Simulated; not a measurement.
Values for one crystal, relaxed and computed with PBEsol (plane waves, PAW); other levels are named.

* **Volume per atom**: 22.66 Å³
* **Band gap**: 0.42 eV (direct)
* **Elastic constants (relaxed ions, GPa)**: C11 = 110, C12 = 49.2, C44 = 55.0
* **HSE06 gap on the PBEsol cell**: 1.40 eV
* **Conduction-band minimum**: at Γ
* **Formation energy from the elements (no fitted shifts)**: -0.32 eV/atom
* **Bulk modulus (Birch–Murnaghan fit)**: 69.0 GPa

Task: Which compound is it?
A) ZnS, zinc blende
B) GaAs, zinc blende
C) GaN, zinc blende
D) GaN, rock salt

Result: B, GaAs, zinc blende

Space group F-43m (zinc blende). The cell was relaxed with PBEsol under the symmetry of its start. The references are the lowest solids computed at this level, not always the standard phases. Spin–orbit coupling is left out wherever it is not named.

Potentials: the earlier of the program's two PAW sets. The files were generated under PBE; for other functionals the program regenerates the frozen cores, and for LDA and PBEsol the local potential too.
